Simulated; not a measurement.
Problem. InAs (rock salt, Fm-3m) is relaxed with DFT-PBEsol with PAW potentials. What lattice parameters of the conventional cell result?

Solution. a = 5.652 Å.

Problem. Is it a metal or does it have a gap at this level?

Solution. No gap at this level.

The first step of the workflow began from a Materials Project structure, measured or hypothetical; the Crystallography Open Database copy checked does not list it. It is not the phase usual at ambient conditions (space group No. 216). Symmetry was held in the PBEsol relaxation; of distortions, only those at the zone centre were tested. Spin–orbit coupling is left out wherever it is not named.

Potentials: the later of the program's two PAW sets.
